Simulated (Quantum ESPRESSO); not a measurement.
```xyz
9
Lattice="0.0000 5.0734 5.0734 5.0734 0.0000 5.0734 5.0734 5.0734 0.0000" Properties=species:S:1:pos:R:3 pbc="T T T"
K      7.6101     7.6101     7.6101
K      2.5367     2.5367     2.5367
Te     0.0000     0.0000     0.0000
Cl     5.0734     5.0734     2.5420
Cl     5.0734     5.0734     7.6048
Cl     2.5420     5.0734     5.0734
Cl     7.6048     5.0734     5.0734
Cl     5.0734     2.5420     5.0734
Cl     5.0734     7.6048     5.0734
```
The cell comes from the Materials Project (a computed structure). It is K2TeCl6 in Fm-3m; whether this form has been observed was not checked. Stability against distortions was not tested. Forces on the atoms reach 0.16 eV/Å at this level.

A lattice sum over point charges, one formal value an element (K +1, Te +4, Cl -1), with no Sternheimer factor, costs far less than a self-consistent run. Taken along the main axis of each site's self-consistent tensor, it gives:

```csv
site,"V along that axis, point charges (a.u.)"
"Cl (atoms 4, 5, 6, 7, 8, 9)",0.048
```

Q: How do the values of the PAW reconstruction of the field gradient on a scalar-relativistic PBE ground state (a modified build of Quantum ESPRESSO, JTH datasets) compare?

A: 
| site | Vzz, PAW (a.u.) | PAW over point charges |
|---|---|---|
| Cl | 1.587 | 33 |
  Cores are frozen. Against all-electron runs on small test molecules, this scheme's |Vzz| missed by −3 to −9 % on Cl.
